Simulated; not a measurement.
**Fields on a plane of LiTaO3 (space group P4/mbm)**

```yaml
crystal:
  lattice:
    - [5.36922, 0.00000, 0.00000]
    - [0.00000, 5.36922, 0.00000]
    - [0.00000, 0.00000, 3.91485]
  atoms:
    - { symbol: Li, position: [0.00000, 0.50000, 0.50000] }
    - { symbol: Li, position: [0.50000, 0.00000, 0.50000] }
    - { symbol: Ta, position: [0.50000, 0.50000, 0.00000] }
    - { symbol: Ta, position: [0.00000, 0.00000, 0.00000] }
    - { symbol: O, position: [0.50000, 0.50000, 0.50000] }
    - { symbol: O, position: [0.00000, 0.00000, 0.50000] }
    - { symbol: O, position: [0.17730, 0.67730, 0.00000] }
    - { symbol: O, position: [0.82270, 0.32270, 0.00000] }
    - { symbol: O, position: [0.32270, 0.17730, 0.00000] }
    - { symbol: O, position: [0.67730, 0.82270, 0.00000] }
```

The slice is a (010) plane (indices of the conventional cell) through the point (0.323, 0.177, 0.000) (fractional), spanned by u = [001] and v = [100] in vectors of this cell: u (3.91 Å) and v (5.37 Å, at 90° to u). It covers one period; positions are fractions (u, v).

Atoms on it: O at (0.00, 0.00). Other atoms lie within 1 Å of the plane.

Calculation: PBEsol (plane waves to 420 eV, PAW, scalar-relativistic). k mesh 6×6×9. Inside the PAW spheres the values are not all-electron values, and peaks at nuclei hang on which shells count as valence. LiTaO3 is run without spin polarisation. LiTaO3 was relaxed with its symmetry unable to fall. Spin-orbit coupling is left out, though Ta is heavy. This structure of LiTaO3 comes from the Materials Project and wasn't matched to a measured cell, so whether it has been observed is unchecked; the measured ambient cells at hand have space group No. 161.

```
|xx985100001589x|
|999730000003799|
|876310011001367|
|221101355310112|
|110013577531001|
|221013688631012|
|221013677631012|
|222112466421122|
|554211244211245|
|887410011001478|
|887410000001478|
|765310000001356|
|332100000000123|
|000000000000000|
|000000000000000|
|443210000001234|
|988520000002588|
|999851000015899|
|xx996200002699x|
|xx996200002699x|
```
Scale: ten equal steps from 0.01 (start of '0') to 0.83 (end of '9'), in the order '0123456789'. Values: electron localisation function (ELF). The map has 15 points along u (one character each, u = 0 at the left) and 20 along v (v = 0 in the bottom row). Points within 0.4 Å of a nucleus are blanked (x), as the pseudised field means little there.

```
|@@@@##++--::..    ..::--++##@@|
|%%##**++--::........::--++**##|
|****++==--::::::::::::--==++**|
|++++==--::::--------::::--==++|
|++====--------====--------====|
|++++==------========------==++|
|**++==------========------==++|
|**++++==------====------==++++|
|****++==--::--------::--==++**|
|****++==--::::::::::::--==++**|
|**++==--::............::--==++|
|++====--::..        ..::--====|
|------::..            ..::----|
|::::::....            ....::::|
|::::::....            ....::::|
|==----::....        ....::----|
|**++==--::....    ....::--==++|
|%%##**==--::..    ..::--==**##|
|@@@@##++--::..    ..::--++##@@|
|@@@@%%**==::..    ..::==**%%@@|
```
Scale: ten equal steps from -1.68 (start of ' ') to 0.88 (end of '@'), in the order ' .:-=+*#%@'. Values: log₁₀ of the valence density in e/Å³. The map has 15 points along u (two characters each, u = 0 at the left) and 20 along v (v = 0 in the bottom row). The scale is logarithmic, as a density can span decades between atoms and voids.
